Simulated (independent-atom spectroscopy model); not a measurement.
ScCoB₄: ion backscattering

Material: ScCoB₄, density 4.731 g/cm³ (from a DFT-relaxed cell). Simulated ion backscattering from a thin film (Rutherford cross sections with L'Ecuyer screening, mean atomic weights, no energy loss or resonances); ideal resolution, and atoms about as light as the ion give no peak.

Input settings:

```yaml
task: "rbs"
elements: ["Sc", "Co", "B"]
counts: [1, 1, 4]
density: 4.731   # g/cm^3
ion: "Li"
ion_energy: 3.0   # MeV
scattering_angle: 165   # deg
```

Conditions: 3 MeV ⁷Li ions, scattering angle 165°.

```csv
energy (keV),assignment,relative intensity,kinematic factor,cross section (b/sr)
142,B,4.9,0.0474,0.0116
1616,Sc,59.4,0.5386,0.562
1874,Co,100.0,0.6248,0.947
```
